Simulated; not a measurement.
Input and command of a calculation (plane waves; scalar-relativistic PAW potentials unless the input names others):

```yaml
crystal:
  lattice:
    - [20.5, 0.0, 0.0]
    - [0.0, 9.3, 0.0]
    - [0.0, 0.0, 3.096599039]
  atoms:
    - { symbol: Si, position: [0.3158222157, 0.5, 0.5], spin: 1.0 }
    - { symbol: Si, position: [0.4466384808, 0.5, 0.0] }
    - { symbol: Si, position: [0.5774547458, 0.5, 0.5] }
    - { symbol: Si, position: [0.7082710108, 0.5, 0.0], spin: 1.0 }
    - { symbol: C, position: [0.2722167941, 0.5, 0.0], spin: 1.0 }
    - { symbol: C, position: [0.4030330591, 0.5, 0.5] }
    - { symbol: C, position: [0.5338493241, 0.5, 0.0] }
    - { symbol: C, position: [0.6646655891, 0.5, 0.5], spin: 1.0 }
    - { symbol: H, position: [0.7809539377, 0.5, 0.0] }
    - { symbol: H, position: [0.2190460623, 0.5, 0.0] }
basis:
  ecutwfc: 420
kpoints:
  mp_grid: { grid: [0, 1, 17] }
hamiltonian:
  xc: pbe
scf:
  occupations: { method: gaussian, width: 0.05 }
  max_iter: 100
output:
  forces: true
  eigenvalues: true
  stress: true
magnetization:
  spin_polarized: true
relax:
  adjacent_minimum: "off"
  f_tol: 0.02
  max_steps: 45
  cell: { fix: [a, b, alpha, beta, gamma], stress_tol: 0.03 }
```

```bash
dft run input.yaml --threads 4 --pin off --max-ram 11264MiB --backend cpu --events-out ev --progress --plain --runs-dir out
```

Problem. What will the program do with this input?

Solution. The program refuses it, because of a mesh with a zero (kpoints.mp_grid.grid: [1, 1, 17] → [0, 1, 17]). With the sound run's settings it is accepted.

Abridged log:
```
Error: invalid value for `kpoints.mp_grid.grid`: each dimension must be in 1..=255
```